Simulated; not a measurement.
Au:
```
Au
1.0
    4.47485     0.00000     0.00000
   -2.23742     3.87533     0.00000
    0.00000     0.00000    26.00000
Au
2
Direct
  0.33333   0.66667   0.50000
  0.66667   0.33333   0.50000
```
The layer is periodic in x and y and isolated along z.

Relaxed with PBE. Special points in fractions of this cell's reciprocal vectors: Γ (0.000, 0.000, 0.000); M (0.500, 0.000, 0.000); K (0.333, 0.333, 0.000).

Problem. List the band energies nearest the Fermi level at these points for DFT-PBE with spin–orbit coupling with PAW potentials.

Solution. In eV from the Fermi level; about four levels below and three above (degenerate sets whole), none deeper than 8.9 eV; points with the same levels are listed once.

| k | below | above |
|---|---|---|
| Γ | -1.16 -1.16 -1.02 -1.02 | 2.50 2.50 5.72 5.72 |
| M | -0.90 -0.90 -0.38 -0.38 | 0.39 0.39 4.54 4.54 |
| K | -0.11 -0.11 -0.04 -0.04 | 0.04 0.04 2.16 2.16 |

Space group P6/mmm (flat honeycomb). The layer was typed in or built on a layer type; whether it exists free-standing was not checked. It is flat by the symmetry kept. Symmetry was held in the PBE relaxation; whether a distortion lowers the energy is not shown.

Potentials: the later of the program's two PAW sets.
